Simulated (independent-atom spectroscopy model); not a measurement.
# Electron backscattering and penetration of V₆InS₈

Material: V₆InS₈, density 4.772 g/cm³ (from a DFT-relaxed cell). Monte Carlo simulation with 6000 electron tracks, free-atom Dirac elastic cross sections and the Joy-Luo stopping power; no straggling, secondaries or channelling.

Beam tilt 60° from the normal.

```
beam (keV)  backscatter coefficient  mean exit energy / beam energy  depth holding 99 % of tracks (nm)  median deposition depth (nm)  radius holding 90 % of exits (nm)
         5                     0.47                            0.74                                170                            43                                120
        15                     0.46                            0.76                               1000                           280                                680
        50                     0.46                            0.77                               8000                          2200                               5300
```

Run: 2.1 s of CPU time on 1 thread of Intel(R) Xeon(R) Processor @ 2.60GHz (shared host), peak memory 0.87 GiB.
